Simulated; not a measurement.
A run. Input:

Input:
```yaml
crystal:
  lattice:
    - [3.935327497, 0.0, 0.0]
    - [-1.9676637485, 3.4080935846, 0.0]
    - [0.0, 0.0, 6.1255014689]
  atoms:
    - { symbol: La, position: [0.6666666667, 0.3333333333, 0.7538872658] }
    - { symbol: La, position: [0.3333333333, 0.6666666667, 0.2461127342] }
    - { symbol: O, position: [0.6666666667, 0.3333333333, 0.3538565486] }
    - { symbol: O, position: [0.3333333333, 0.6666666667, 0.6461434514] }
    - { symbol: O, position: [0.0, 0.0, 0.0] }
kpoints:
  mp_grid: { grid: [8, 8, 5] }
  band_path:
    path:
      - [[0.0, 0.0, 0.0], [0.5, 0.0, 0.0], [0.3333333333, 0.3333333333, 0.0], [0.0, 0.0, 0.0], [0.0, 0.0, 0.5], [0.5, 0.0, 0.5], [0.3333333333, 0.3333333333, 0.5], [0.0, 0.0, 0.5]]  # Γ-M-K-Γ-A-L-H-A
      - [[0.5, 0.0, 0.5], [0.5, 0.0, 0.0]]  # L-M
      - [[0.3333333333, 0.3333333333, 0.5], [0.3333333333, 0.3333333333, 0.0]]  # H-K
      - [VBM, CBM]
    npoints: 12
hamiltonian:
  xc: r2scan
  pseudopotentials: { paw: { folder: ./paw }, kind: paw }
scf:
  n_extra_bands: 10
  convergence: { dr2_threshold: 0.0000000001 }
  occupations: { method: fixed }
checkpoint: { write: static.run }
output:
  forces: true
  stress: true
  eigenvalues: true
  cutoff_correction: 700 eV
  dos:
    e_range: [-15.0, 12.0]
    de: 0.05
    nscf_kmesh: { grid: [12, 12, 7] }
    projected: { site_lists: { cell: [La, O] } }
```

Output (shortened):

```
La: projections on atomic orbitals take those of the free atom [Kr 4d10] 4f0 5s2 5p6 5d1 6s2, of charge +0.00 (hamiltonian.pseudopotentials.projection_atoms) …
Pseudopotential: La, paw, valence charge 11
Pseudopotential: O, paw, valence charge 6
Functional definition: r2SCAN
Crystal: 5 atoms, lattice volume = 82.155 Å³
Basis set: ecut = 500 eV, 2069 PW (Γ), exchange–correlation on 120×120×180 points (64 copies of the dense FFT grid, shifted against one another)
Bands: 30, of which v1, the nominal top of the filled ones, is band 20 counted from 1 (19 counted from 0)
Symmetry: 12 space group operations
Space group: P-3m1 (ITA 164), of the structure as read, at distance tolerance 4.3e-5 Å
k-points: 40 of 320
SCF iter   1: F=—  HF=-14245.664393 eV  |F-HF|=—  |Δ(HF+E_count)|=         —  Δρ=4.93e-2  dr2=1.64e0  dr2_τ=1.19e-1  ethr=3.10e-3  ⟨swp⟩=4.2  Hψ=4167  notcnv=0  defer=236
preconditioner: auto → Resta (q_TF=auto, 2.420 Å⁻¹)
SCF iter   2: F=—  HF=-14245.950970 eV  |F-HF|=—  |Δ(HF+E_count)|=   2.87e-1  Δρ=2.54e-2  dr2=6.79e-1  dr2_τ=3.34e-2  ethr=3.10e-3  ⟨swp⟩=3.3  Hψ=2163  notcnv=0  defer=257
SCF iter   3: F=—  HF=-14246.055903 eV  |F-HF|=—  |Δ(HF+E_count)|=   1.05e-1  Δρ=1.57e-2  dr2=2.01e-1  dr2_τ=1.40e-2  ethr=1.70e-3  ⟨swp⟩=2.0  Hψ=1758  notcnv=0  defer=270
SCF iter   4: F=—  HF=-14246.107062 eV  |F-HF|=—  |Δ(HF+E_count)|=   5.12e-2  Δρ=3.21e-3  dr2=9.64e-3  dr2_τ=4.46e-4  ethr=5.02e-4  ⟨swp⟩=4.2  Hψ=2270  notcnv=0  defer=295
SCF iter   5: F=—  HF=-14246.108834 eV  |F-HF|=—  |Δ(HF+E_count)|=   1.77e-3  Δρ=1.75e-3  dr2=2.10e-3  dr2_τ=2.25e-4  ethr=2.41e-5  ⟨swp⟩=3.5  Hψ=1884  notcnv=0  defer=317
SCF iter   6: F=—  HF=-14246.108646 eV  |F-HF|=—  |Δ(HF+E_count)|=   1.88e-4  Δρ=8.39e-4  dr2=5.43e-4  dr2_τ=5.11e-5  ethr=5.24e-6  ⟨swp⟩=2.9  Hψ=1866  notcnv=0  defer=316
SCF iter   7: F=—  HF=-14246.108601 eV  |F-HF|=—  |Δ(HF+E_count)|=   4.54e-5  Δρ=2.48e-4  dr2=4.94e-5  dr2_τ=2.00e-6  ethr=1.36e-6  ⟨swp⟩=2.0  Hψ=1556  notcnv=0  defer=290
SCF iter   8: F=—  HF=-14246.108602 eV  |F-HF|=—  |Δ(HF+E_count)|=   1.04e-6  Δρ=4.78e-5  dr2=1.91e-6  dr2_τ=4.81e-8  ethr=1.23e-7  ⟨swp⟩=2.1  Hψ=1776  notcnv=0  defer=260
SCF iter  11: F=-14246.108602 eV  HF=-14246.108602 eV  |F-HF|=5.46e-12  |Δ(HF+E_count)|=  8.37e-11  Δρ=9.59e-8  dr2=8.22e-12  dr2_τ=4.91e-13  ethr=1.00e-12  ⟨swp⟩=15.4  Hψ=8032  notcnv=0
SCF 1 converged in 11 iterations: F = -14246.108602 eV  dr2 = 8.22e-12
NSCF: frozen V_eff on 34 k-points
NSCF: frozen V_eff on 34 k-points
NSCF: frozen V_eff on 34 k-points
NSCF: frozen V_eff on 34 k-points
NSCF: frozen V_eff on 34 k-points
NSCF: frozen V_eff on 6 k-points
NSCF: frozen V_eff on 19 k-points
NSCF: frozen V_eff on 21 k-points
NSCF: frozen V_eff on 21 k-points
NSCF: frozen V_eff on 14 k-points
NSCF: frozen V_eff on 124 k-points
NSCF: frozen V_eff on 112 k-points
SCF converged after 11 iterations
Free energy (F): -14246.108602 eV
Harris-Foulkes:  -14246.108602 eV  (|F-HF|=5.46e-12)
Internal energy: -14246.108602 eV  (E = F + TS)
E sigma→0 (E₀):  -14246.108602 eV
Estimated correction to a cutoff of 700 eV: -0.013927 eV
Fermi energy:    9.289297 eV
--- Per-component energies (eV) ---
  E_band       = -36.955751
  E_kinetic    = 884.346972
  E_local      = -1499.654457  (includes V_loc(G=0)·N_el)
  E_nonlocal   = 326.421951
  E_hartree    = 561.294884
  E_xc         = -487.415053
  E_vxc        = -627.978327  (∫ρ·V_xc dr)
  E_paw        = -11370.598422  (= ΣΔE_a)
  E_vpaw       = -278.761680  (= ΣTr[D̂ρ^β])
  E_aug_tail   = 0.000786  (compensation charges beyond the density's cutoff)
  E_vtau       = 36.079270  (kinetic-family band-sum trace: ∫τ·v_τ [+ j·A + Jᵃ·Aᵃ] dr)
  E_ewald      = -2660.545886
  E_core_change = 0.040623  (= ΣΔE_core)
  E_smearing   =  0.000000  (= −TS)
  E_closure    =  0.000000  (closes the sum)
  Σ components = -14246.108602   (vs F -14246.108602, Δ=0.00e0)
  [band-id]    e_kinetic+e_local+e_nonlocal+2·e_hartree+e_vxc+e_vpaw+e_augmentation_tail+e_vtau = -36.955717   (vs E_band -36.955751, Δ=3.38e-5)
--- Forces (eV/Å), atoms counted from 1 ---
  atom   1  La     0.00000000     0.00000000    -0.00082428
  atom   2  La     0.00000000     0.00000000     0.00082428
  atom   3  O      0.00000000     0.00000000     0.00060593
  atom   4  O      0.00000000     0.00000000    -0.00060593
  atom   5  O      0.00000000     0.00000000     0.00000000
  max |Σ_I F_I| component: 0.0 eV/Å
--- Stress (GPa, compression-positive) ---
       -0.008694       0.000000       0.000000
        0.000000      -0.008694       0.000000
        0.000000       0.000000      -0.005358
  P = ⅓ Tr σ = -0.0076 GPa (-0.076 kbar)
--- Band table (eV; the first three rows and the last of 40) ---
  k-point 0: bands = ["-21.3956", "-21.1422", "-8.4809", "-7.3731", "-6.8553", "-4.3902", "-4.3902", "-4.1622", "-4.1622", "-4.0823", "-3.4619", "6.9041", "6.9041", "7.0923", "7.0923", "7.2018", "7.6767", "8.9374", "8.9374", "9.1991", "14.0744", "14.4105", …
  k-point 1: bands = ["-21.3727", "-21.1669", "-8.4286", "-7.3694", "-6.9440", "-4.3712", "-4.3712", "-4.1818", "-4.1818", "-4.0376", "-3.4535", "6.7348", "6.7348", "6.9437", "7.2520", "7.2520", "7.9461", "8.9685", "8.9685", "9.0057", "14.1778", "14.4616", …
  k-point 2: bands = ["-21.3132", "-21.2292", "-8.3298", "-7.3753", "-7.0854", "-4.3267", "-4.3267", "-4.2273", "-4.2273", "-3.9721", "-3.4380", "6.5905", "6.5905", "6.7166", "7.3765", "7.3765", "8.2485", "8.6458", "9.0249", "9.0249", "14.4190", "14.5398", …
  k-point 39: bands = ["-21.1190", "-21.1069", "-8.9300", "-8.8423", "-7.2329", "-4.9195", "-4.5210", "-4.4421", "-4.1111", "-3.0247", "-2.8650", "6.8695", "7.2503", "7.6182", "7.8426", "8.0608", "8.6840", "8.8032", "9.1321", "9.1433", "13.9614", "14.5449", …
```

Cost: about 70 core-seconds (a rough figure) on shared cores.

The cell was relaxed with r²SCAN under the symmetry of its start. Scalar-relativistic: spin–orbit coupling is off unless named, which matters more the heavier the elements.

Potentials: the earlier of the program's two PAW sets. The files were generated under PBE; for other functionals the program regenerates the frozen cores, and for LDA and PBEsol the local potential too.

The program is a plane-wave DFT code.
